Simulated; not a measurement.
Crystals of one structure type (rock salt) and one family of elements, relaxed and computed with an electronic-structure code at the r²SCAN level (PAW).

```tsv
crystal	V (Å³/atom)	K_Hill (GPa)
LiBr	20.57	27.9
NaBr	26.30	?
LiI	27.25	20.9
RbCl	36.17	16.7
```

### Question
Fit a straight line to ln K against ln V and predict the withheld value.

### Answer
Least squares on the 3 shown rows: ln K = -0.91 × ln V + (6.069), with a scatter of 2 %. For NaBr this gives 22.1. The run itself gave 22.4, within the scatter.

All cells were relaxed under the symmetry of their starts (and spin orders); stability against distortions was not tested throughout. Scalar-relativistic: spin–orbit coupling is off unless named, which matters more the heavier the elements.

Potentials: the later of the program's two PAW sets.
